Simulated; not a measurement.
Task: Free-standing sheets of MoAs4Si2, MA2Z4 (prismatic core, outer Z over the empty site)-type layer and Ge2H, diamond (111) sheet of 2 bilayers layer are relaxed with the unnamed program at the PBE level (PAW). Aligned at the vacuum level, what band offsets and what type of junction result?

Result: MoAs4Si2: VBM -4.83, CBM -4.23 eV; Ge2H: VBM -4.64, CBM -4.05 eV. Valence offset 0.19 eV (Ge2H higher), conduction offset 0.18 eV (MoAs4Si2 lower): type II (staggered).

Mismatch of the primitive lattice constants: 3.618 against 4.066 Å, 11.0 %.

Natural alignment of Kohn–Sham levels: no interface dipole, strain or quasiparticle shift.

All cells were relaxed under the symmetry of their starts (and spin orders); stability against distortions was not tested throughout. Rows with no word on spin ran without spin polarisation. Scalar-relativistic: spin–orbit coupling is off unless named, which matters more the heavier the elements. Constructed layers (a layer type filled with these elements): MoAs4Si2, MA2Z4 (prismatic core, outer Z over the empty site)-type layer; Ge2H, diamond (111) sheet of 2 bilayers layer.

Potentials: the later of the program's two PAW sets.

Edges and masses are those of Kohn–Sham bands, whose gap is no quasiparticle gap.
